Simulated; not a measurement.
VSiB in space group Cmcm (No. 63; Si on 4c, B on 4c, V on 4c) under volume change, the unnamed program at the PBEsol level (PAW), shape and atoms relaxed at each volume.

```json
[
 {"V (Å³/atom)": "8.989", "E − E(relaxed) (meV/atom)": "[?]", "P (GPa)": "[?]"},
 {"V (Å³/atom)": "9.285", "E − E(relaxed) (meV/atom)": "29.1", "P (GPa)": "16.61"},
 {"V (Å³/atom)": "9.581", "E − E(relaxed) (meV/atom)": "6.9", "P (GPa)": "7.66"},
 {"V (Å³/atom)": "9.878", "E − E(relaxed) (meV/atom)": "0.0", "P (GPa)": "0.00"},
 {"V (Å³/atom)": "10.174", "E − E(relaxed) (meV/atom)": "[?]", "P (GPa)": "[?]"},
 {"V (Å³/atom)": "10.470", "E − E(relaxed) (meV/atom)": "23.7", "P (GPa)": "-12.15"},
 {"V (Å³/atom)": "10.767", "E − E(relaxed) (meV/atom)": "50.7", "P (GPa)": "-16.92"}
]
```

### Question
Some entries are withheld; supply them.

### Answer

- 10.174, E − E(relaxed) (meV/atom): 6.2
- 10.174, P (GPa): -6.55
- 8.989, E − E(relaxed) (meV/atom): 69.3
- 8.989, P (GPa): 27.08

### Question
What does a third-order Birch–Murnaghan fit give for V₀, B₀ and B′?

### Answer
V₀ = 9.88 Å³/atom, B₀ = 235 GPa, B′ = 4.2.

The start of the workflow was typed in or built on a structure type; neither database checked (COD, Materials Project) lists it. Its standing as an ambient phase is unchecked. The PBEsol relaxation kept the symmetry of its start; its stability against distortions is not shown here. The workflow began spin-polarised and lost its moments.

Potentials: the earlier of the program's two PAW sets. The files were generated under PBE; for other functionals the program regenerates the frozen cores, and for LDA and PBEsol the local potential too.
